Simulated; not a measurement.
# Data sheet: CuPt (DFT)

CuPt:
```
CELL_PARAMETERS angstrom
      1.35690     0.78341     4.26691
     -1.35690     0.78341     4.26691
      0.00000    -1.56681     4.26691
ATOMIC_POSITIONS crystal
  Cu 0.00000 0.00000 0.00000
  Pt 0.50000 0.50000 0.50000
```

Space group R-3m (No. 166); conventional cell a = 2.7138 Å, b = 2.7138 Å, c = 12.8007 Å, α = 90.00°, β = 90.00°, γ = 120.00°.

Method: the unnamed program at the r²SCAN level (PAW). Geometry: relaxed at this level of theory. Other levels are named where they apply.

**Cell and energy**

```json
{
  "volume_per_atom": "13.61 Å³",
  "density": "15.78 g/cm³",
  "Formation energy from the elements (no fitted shifts)": "-0.19 eV/atom"
}
```

**Electronic structure**

```json
{
  "electronic_character": "metallic (no gap)",
  "Density of states at the Fermi level": "0.37 states/eV per atom (mean over ±0.08 eV)",
  "Gap with spin–orbit coupling": "none (metallic)"
}
```

**Mechanics**

```json
{
  "Bulk modulus (Birch–Murnaghan fit)": "217 GPa",
  "Pressure derivative B′": "5.3",
  "Elastic constants (relaxed ions, GPa)": "C11 = 371, C12 = 153, C13 = 146, C14 = -23.1, C33 = 334, C44 = 58.0",
  "mechanical_stability": "stable (all eigenvalues of C positive)",
  "hill_bulk_and_shear_moduli": "218 and 80.7 GPa",
  "Young's modulus": "215 GPa",
  "Poisson's ratio": "0.34",
  "debye_temperature_from_the_elastic_constants": "316 K"
}
```

**Phonons**

```json
{
 "highest_zone_centre_frequency": "238 cm⁻¹",
 "zone_centre_stability": "no imaginary mode at Γ"
}
```

**Charges**

```json
{
  "bader_charges": "Cu +0.33, Pt -0.33 e"
}
```

The first step of the workflow began from a Materials Project structure, measured or hypothetical; the Crystallography Open Database copy checked does not list it. Cu and Pt fill alternate close-packed layers of a face-centred cubic lattice that is distorted along the stacking axis: this is the L1₁ structure, the known ordered phase of CuPt. The cell was relaxed with r²SCAN under the symmetry of its start. No spin polarisation was allowed. As this level gives no gap, shear constants depend on the k-mesh and smearing (Fermi–Dirac, 0.1 eV here). As this level gives no gap, phonon frequencies hold no LO–TO term and depend on the k-mesh and smearing (Fermi–Dirac, 0.1 eV here). Axis ratios of metals converge slowly with the k-mesh, so a and c are less sure than the volume. On the denser mesh and wider smearing of the elastic run this cell carries a stress of 0.4 GPa. The references are the lowest solids computed at this level, not always the standard phases. Scalar-relativistic: spin–orbit coupling is off unless named, which matters more the heavier the elements.

Potentials: the later of the program's two PAW sets.
